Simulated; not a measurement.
Data:

CdCl2:
```
CdCl2
1.0
    1.93011     1.11435     6.07661
   -1.93011     1.11435     6.07661
    0.00000    -2.22870     6.07661
Cd Cl
1 2
Cartesian
  0.00000   0.00000   0.00000
  0.00000   0.00000   4.64633
  0.00000   0.00000  13.58352
```

This is the r²SCAN-relaxed structure. Tensor components refer to the Cartesian frame of this cell.

Problem. All from DFT-r²SCAN with PAW potentials, unless another level is named. Estimate the Young's modulus.

Solution. 20.7 GPa.

Problem. What about the elastic constants (relaxed ions, GPa)?

Solution. C11 = 53.8, C12 = 19.7, C13 = 5.6, C14 = -0.9, C33 = 11.0, C44 = 3.4.

Space group R-3m. A made-up cell: these elements were put on the sites of a structure type; the Crystallography Open Database files this formula in space group No. 166, but the cells were not matched. Whether it is the stable phase at ambient conditions was not checked. The r²SCAN relaxation kept the symmetry of its start; whether a distortion lowers the energy is not shown. A crystal of weakly bound layers computed without a dispersion correction: the cell and the soft elastic constants depend strongly on that.

Potentials: the later of the program's two PAW sets.
